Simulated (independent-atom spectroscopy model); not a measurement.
Simulated without chemical shifts from Dirac-Slater cross sections, dipole angular factors and TPP-2M paths; analyser transmission is flat. The TPP-2M gap parameter is set to 0, which shortens the paths if the solid is an insulator. At this photon energy non-dipole terms are ignored and TPP-2M is extrapolated. Listed are full shells bound by more than 14 eV, with kinetic energy above 150 eV and area above 1 % of the strongest (a doublet is listed only if both partners pass the cuts on binding and kinetic energy, and then whole if its stronger partner passes 1 %); Auger lines and the 2s levels of N, O and F are left out, and shallow levels are bands in real solids. Conditions: photon energy 5414.7 eV, 45° between source and analyser; density 9.471 g/cm³.

Question: Which composition gives this spectrum?

```csv
binding energy (eV),relative intensity
27.1,2.8
28.5,1.6
50.6,2.5
57.2,3.0
74.2,1.7
83.9,3.3
87.6,2.7
107.2,1.5
178.8,4.6
181.1,3.2
329.8,20.2
335.1,17.6
343.5,11.2
353.2,12.9
430.3,14.7
546.3,16.4
642.7,8.7
762.1,6.6
2206.0,67.7
2223.0,100.0
2291.0,48.7
2307.0,54.3
2532.0,51.7
2743.0,43.4
3148.0,19.0
3425.0,11.2
```

In this model the signal per atom, relative to the largest, is 0.492 for the peak at 2223.0, 1.00 for the peak at 2206.0.

A. ZrAu₃
B. ZrAu₂
C. Zr₂Au
D. Zr₃Au

Answer: D. Assignments: 27.1 Zr 4p3/2, 28.5 Zr 4p1/2, 50.6 Zr 4s, 57.2 Au 5p3/2, 74.2 Au 5p1/2, 83.9 Au 4f7/2, 87.6 Au 4f5/2, 107.2 Au 5s, 178.8 Zr 3d5/2, 181.1 Zr 3d3/2, 329.8 Zr 3p3/2, 335.1 Au 4d5/2, 343.5 Zr 3p1/2, 353.2 Au 4d3/2, 430.3 Zr 3s, 546.3 Au 4p3/2, 642.7 Au 4p1/2, 762.1 Au 4s, 2206.0 Au 3d5/2, 2223.0 Zr 2p3/2, 2291.0 Au 3d3/2, 2307.0 Zr 2p1/2, 2532.0 Zr 2s, 2743.0 Au 3p3/2, 3148.0 Au 3p1/2, 3425.0 Au 3s. Intensity over signal per atom gives Zr 100.0/0.492 ≈ 200, Au 67.7/1.00 ≈ 68, in the ratio 3 : 1.
